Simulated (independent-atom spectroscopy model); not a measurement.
Simulated ion backscattering from a thin film (Rutherford cross sections with L'Ecuyer screening, mean atomic weights, no energy loss or resonances); ideal resolution, and atoms about as light as the ion give no peak. Conditions: 2 MeV ⁴He ions, scattering angle 120°.

Task: Which composition gives this spectrum?

| energy (keV) | relative intensity |
| --- | --- |
| 1277 | 5.1 |
| 1300 | 6.0 |
| 1834 | 100.0 |

In this model the signal per atom, relative to the largest, is 0.0513 for the peak at 1277, 0.0595 for the peak at 1300, 1.00 for the peak at 1834.

A. LaAlSi
B. LaAlSi₂
C. La₃Al₄Si₆
D. LaAl₂Si₂

Result: A. Assignments: 1277 Al, 1300 Si, 1834 La. Intensity over signal per atom gives Al 5.1/0.0513 ≈ 100, Si 6.0/0.0595 ≈ 100, La 100.0/1.00 ≈ 100, in the ratio 1 : 1 : 1.
